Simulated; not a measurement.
ZnSnAs2 (chalcopyrite, I-42d) under volume change, LDA (plane waves, PAW), shape and atoms relaxed at each volume.

```tsv
V (Å³/atom)	E − E(relaxed) (meV/atom)	P (GPa)
22.080	…	…
22.808	20.2	4.72
23.535	4.8	2.16
24.263	0.0	0.00
24.991	4.2	-1.82
25.719	16.1	-3.35
26.447	…	…
```

Some entries are withheld; supply them.


- 26.447, E − E(relaxed) (meV/atom): 34.4
- 26.447, P (GPa): -4.65
- 22.080, E − E(relaxed) (meV/atom): 48.4
- 22.080, P (GPa): 7.76

What does a third-order Birch–Murnaghan fit give for V₀, B₀ and B′?

V₀ = 24.26 Å³/atom, B₀ = 66.0 GPa, B′ = 4.7.

The workflow started from an entry of the Crystallography Open Database (COD). Whether it is the stable phase at ambient conditions was not checked. The LDA relaxation kept the symmetry of its start; its stability against distortions is not shown here. Spin–orbit coupling is left out wherever it is not named.

Potentials: the later of the program's two PAW sets.
